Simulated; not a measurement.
Input:

GdNi$_{2}$:
```yaml
crystal:
  lattice:
    - [0.00000, 3.57307, 3.57307]
    - [3.57307, 0.00000, 3.57307]
    - [3.57307, 3.57307, 0.00000]
  atoms:
    - { symbol: Gd, position: [0.50000, 0.50000, 0.50000] }
    - { symbol: Gd, position: [0.75000, 0.75000, 0.75000] }
    - { symbol: Ni, position: [0.12500, 0.12500, 0.12500] }
    - { symbol: Ni, position: [0.62500, 0.12500, 0.12500] }
    - { symbol: Ni, position: [0.12500, 0.12500, 0.62500] }
    - { symbol: Ni, position: [0.12500, 0.62500, 0.12500] }
```
The run is spin-polarised.

This is the r²SCAN-relaxed structure.

### Question
All from plane-wave PAW r²SCAN, unless another level is named. Estimate the magnetic order.

### Answer
ferromagnetic within the Gd sublattice (all Gd moments parallel).

Space group Fd-3m (cubic Laves (MgCu2 type)). The first step of the workflow began from a Materials Project structure, measured or hypothetical; the Crystallography Open Database copy checked does not list it. Whether it is the stable phase at ambient conditions was not checked. The r²SCAN relaxation kept the symmetry of its start; whether a distortion lowers the energy is not shown. Magnetic state: Gd moments parallel to each other, with small Ni moments opposed to them (strictly ferrimagnetic), chosen from 2 collinear starts compared on coarse meshes (ties went to the first, and starts can fall back to one state), not a proven ground state. The 4f shell is in the valence, and the state reached may lie above the lowest one. Other orbital occupations within this spin state were not tried. No Hubbard U is applied. Spin–orbit coupling is left out wherever it is not named.

Potentials: the later of the program's two PAW sets.
